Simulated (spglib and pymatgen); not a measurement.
Input:

```
CELL_PARAMETERS angstrom
      2.84723     0.00000     0.00000
      0.00000     2.84723     0.00000
      0.00000     0.00000     2.84723
ATOMIC_POSITIONS crystal
  Ga 0.50000 0.50000 0.50000
  Co 0.00000 0.00000 0.00000
```

**Question.** Determine the space group and list the independent atoms.

**Answer.** Cubic, point group m-3m, Pearson symbol cP2, CsCl type structure; the primitive cell holds 2 atoms. Sites, in one of the equivalent choices of origin:

Space group Pm-3m (No. 221); a = 2.8472 Å, b = 2.8472 Å, c = 2.8472 Å, α = 90.00°, β = 90.00°, γ = 90.00°

```
atom  site  symmetry       x       y       z
----  ----  --------  ------  ------  ------
Ga      1b      m-3m  0.5000  0.5000  0.5000
Co      1a      m-3m  0.0000  0.0000  0.0000
```

Structure: Materials Project mp-1121, relaxed with DFT. By spglib and pymatgen, symprec 0.01 Å.
